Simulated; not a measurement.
CdSiN₂ in space group R-3m (No. 166; Cd on 3a, Si on 3b, N on 6c) at seven volumes, r²SCAN in a plane-wave PAW code, shape and atoms relaxed at each. One row is withheld.

```csv
V (Å³/atom),P (GPa),gap on the k-mesh (eV)
9.052,26.37,2.45
9.351,16.06,2.16
9.649,7.35,1.87
9.948,0.01,1.60
10.246,?,?
10.545,-11.35,1.08
10.843,-15.67,0.83
```

Question: Fit the shown pressures and predict the withheld one.

Answer: Third-order Birch–Murnaghan: P = (3/2)B₀(x^(7/2) − x^(5/2))[1 + (3/4)(B′ − 4)(x − 1)] with x = (V₀/V)^(2/3). Least squares on the six rows gives V₀ = 9.949 Å³/atom, B₀ = 223.3 GPa, B′ = 4.72. At V = 10.246, x = 0.9806 and P = -6.13 GPa. The run itself gave -6.17 GPa.

Question: Do the same for the gap.

Answer: A parabola in y = ln(V/V₀) gives E_g = 1.60 + (-9.0)y + (1)y² eV; at y = 0.0294 that is 1.34 eV. The run gave 1.34 eV.

The start of the workflow was typed in or built on a structure type; neither database checked (COD, Materials Project) lists it. Whether it is the stable phase at ambient conditions was not checked. The r²SCAN relaxation kept the symmetry of its start; its stability against distortions is not shown here. Spin–orbit coupling is left out wherever it is not named.

Potentials: the later of the program's two PAW sets.
